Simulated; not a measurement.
Mo:
```yaml
crystal:
  lattice:
    - [2.73021, 0.00000, 0.00000]
    - [-1.36511, 2.36443, 0.00000]
    - [0.00000, 0.00000, 4.83726]
  atoms:
    - { symbol: Mo, position: [0.33333, 0.66667, 0.25000] }
    - { symbol: Mo, position: [0.66667, 0.33333, 0.75000] }
```

Relaxed with PBEsol. Special points in fractions of this cell's reciprocal vectors: Γ (0.000, 0.000, 0.000); M (0.500, 0.000, 0.000); K (0.333, 0.333, 0.000); A (0.000, 0.000, 0.500); L (0.500, 0.000, 0.500); H (0.333, 0.333, 0.500).

Q: List the band energies nearest the Fermi level at these points for the unnamed program at the PBEsol level (PAW).

A: In eV from the Fermi level; about four levels below and three above (degenerate sets whole), none deeper than 8.9 eV; … stands for higher levels left out; points with the same levels are listed once.

```json
[
 {"k": "Γ", "below": "-0.69 -0.69 -0.16 -0.16", "above": "0.69 1.48 1.48"},
 {"k": "M", "below": "-1.21 -0.45 -0.30 -0.19", "above": "3.84 4.64 4.91"},
 {"k": "K", "below": "-2.39 -2.39 -2.10 -1.50 -1.50", "above": "0.27 2.58 2.72 2.72"},
 {"k": "A", "below": "-0.66 -0.66 -0.66 -0.66", "above": "…"},
 {"k": "L", "below": "-4.87 -4.87 -3.42 -3.42", "above": "1.26 1.26 1.87 1.87"},
 {"k": "H", "below": "-2.67 -2.67 -1.13 -1.13", "above": "0.40 0.40 3.60 3.60"}
]
```

Space group P6_3/mmc (hcp (Mg type)). The start of the workflow was typed in or built on a structure type; the Crystallography Open Database copy checked does not list it. It is not the phase usual at ambient conditions (space group No. 229). The cell was relaxed with PBEsol under the symmetry of its start; of distortions, only those at the zone centre were tested, and some modes there are weakly imaginary. No spin polarisation was allowed. Scalar-relativistic: spin–orbit coupling is off unless named, which matters more the heavier the elements.

Potentials: the earlier of the program's two PAW sets. The files were generated under PBE; for other functionals the program regenerates the frozen cores, and for LDA and PBEsol the local potential too.
